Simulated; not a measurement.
**InGaN2: balancing the decomposition**

All numbers below come from DFT PBE, scalar-relativistic, plane waves, PAW. Settings: cutoff 420 eV, Γ-centred meshes spaced at most about 0.3 Å⁻¹, and about 0.25 Å⁻¹ or finer for metals (2π included), Gaussian smearing. No spin polarisation.

The zero of energy is the elements' standard structures at the same level (N₂ as a molecule); no fitted shifts are applied.

All energies are static (0 K, no zero-point motion). Weakly bound directions are ill-defined at this level, which has no dispersion term (InGaN2 P4/mmm).

A trial structure of InGaN2 (reached from: random cell; relaxed: space group P4/mmm (No. 123), a = 4.000 Å, c = 10.186 Å) has a formation energy of 0.254 eV/atom. It holds N–N pairs as short as in free N₂ molecules (shortest 1.10 Å). At its composition the lowest mixture among the elements and 10 reference phases computed alike (others may be missing) consists of these:

| phase | source | ΔE_f (eV/atom) |
| --- | --- | --- |
| In (solid) | element | -0.002 |
| N2 (gas) | element | 0.000 |
| GaN (P6_3mc) | Materials Project | -0.443 |

The lowest database cell of In (-0.002) lies slightly below the reference, hence the non-zero entry.

**Question.** Write the balanced decomposition and find its energy per atom, per formula unit and per mole of formula units.

**Answer.** Balancing In, Ga and N gives 2 InGaN2 → 2 In + N2 + 2 GaN. The left side holds 8 atoms, and the products take 2/8 (In), 2/8 (N2) and 4/8 (GaN) of them. The mixture therefore lies at 2/8 × (-0.002) + 2/8 × (0.000) + 4/8 × (-0.443) = -0.222 eV/atom. The reaction energy is -0.222 − (0.254) = -0.476 eV/atom. Times 4 atoms that is -1.904 eV per InGaN2, and times 96.485 it is -184 kJ per mole of InGaN2. Decomposition is downhill, so the trial structure is unstable against this mixture. Entropy of the gas would favour the products further at finite temperature.
